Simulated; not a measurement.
**Polymorphs of CdCl3**

Computed with DFT PBE, scalar-relativistic, plane waves, PAW. All cells share a 420 eV cutoff and Γ-centred k meshes spaced at most about 0.3 Å⁻¹ (about 0.25 or finer for metals, 2π included). No spin polarisation.

Energies over the elements count from the elements' standard structures at the same level (Cl₂ as a molecule), with no fitted energy shifts.

Temperature and zero-point effects are left out. The comparison covers the computed candidates alone. Weakly bound directions are ill-defined at this level, which has no dispersion term (R-3m, P6/mmm), and this can change margins and order among such cells. In R-3m an odd number of electrons in the primitive cell allows no gap without spin; a larger cell or a magnetic state could open one. A magnetic state wasn't ruled out in cells without spin, among them R-3c, R-3m, Pm-3n, P6/mmm.

Invented guesses were relaxed alike, and ends that match in structure were merged. ΔE counts from the first row. Coordination counts Cl atoms around Cd (those within 1.25 times the shortest such distance or 1.15 times the sum of covalent radii, 1.27 where that leaves under three; the shortest distance is added where it exceeds 1.18 times the sum of covalent radii). The ends were matched against large subsets of the Crystallography Open Database and the Materials Project, so a missing match doesn't prove that a structure is unreported.

| # | reached from | type and space group | atoms | Å³/atom | coordination | ΔE (meV/atom) | gap on mesh (eV) | in databases |
| --- | --- | --- | --- | --- | --- | --- | --- | --- |
| 1 | AlF3 type (R-3c) | R-3c (No. 167) | 8 | 25.9 | Cd 6 | 0 | 0.00 | no match |
| 2 | random cell | R-3m (No. 166) | 4 | 31.7 | Cd 6 | 51 | 0.00 | no match |
| 3 | Tl3Au type (Pm-3n) | Pm-3n (No. 223) | 8 | 21.2 | Cd 12 from 3.1 Å | 264 | 0.00 | no match |
| 4 | random cell | P6/mmm (No. 191) | 8 | 26.8 | Cd 1 | 563 | 0.00 | no match |

The lowest: Space group R-3c (No. 167), trigonal, a = 6.698 Å, c = 16.012 Å. Cd is surrounded by 6 Cl at 2.64 Å; around Cl lie 2 Cd at 2.64 Å. Its energy over the elements is −0.57 eV/atom. A negative formation energy is needed for stability but isn't enough: competing phases decide. An observed structure of this formula, if there is one, may be missing.

```cif
data_structure
_symmetry_space_group_name_H-M 'R-3c:H'
_symmetry_Int_Tables_number 167
_cell_length_a 6.6978
_cell_length_b 6.6978
_cell_length_c 16.0117
_cell_angle_alpha 90.000
_cell_angle_beta 90.000
_cell_angle_gamma 120.000
_cell_volume 622.07
loop_
_atom_site_label
_atom_site_type_symbol
_atom_site_symmetry_multiplicity
_atom_site_Wyckoff_symbol
_atom_site_fract_x
_atom_site_fract_y
_atom_site_fract_z
_atom_site_occupancy
Cd1 Cd 6 b 0.33333 0.66667 0.16667 1
Cl1 Cl 18 e 0.98602 0.33333 0.08333 1
```

The second: Space group R-3m (No. 166), trigonal, a = 3.785 Å, c = 30.626 Å. Around Cd lie 6 Cl at 2.65 Å; Cl on a site of symmetry 3m is surrounded by 3 Cd at 2.65 Å, 9 Cl at 3.70–3.79 Å and 3 Cl at 4.22 Å; around Cl on a site of symmetry -3m lie 6 Cl at 3.79 Å and 6 Cl at 4.22 Å (long against the sum of covalent radii). Counting Cl atoms around Cd, the first and the second both have Cd 6. Cells relaxed within their symmetry can be saddle points.

```cif
data_structure
_symmetry_space_group_name_H-M 'R-3m:H'
_symmetry_Int_Tables_number 166
_cell_length_a 3.7851
_cell_length_b 3.7851
_cell_length_c 30.6257
_cell_angle_alpha 90.000
_cell_angle_beta 90.000
_cell_angle_gamma 120.000
_cell_volume 379.99
loop_
_atom_site_label
_atom_site_type_symbol
_atom_site_symmetry_multiplicity
_atom_site_Wyckoff_symbol
_atom_site_fract_x
_atom_site_fract_y
_atom_site_fract_z
_atom_site_occupancy
Cd1 Cd 3 a 0.00000 0.00000 0.00000 1
Cl1 Cl 6 c 0.33333 0.66667 0.95119 1
Cl2 Cl 3 b 0.66667 0.33333 0.83333 1
```

Some structure types and database cells were kept out of the candidates from the start, so a known form may be missing.
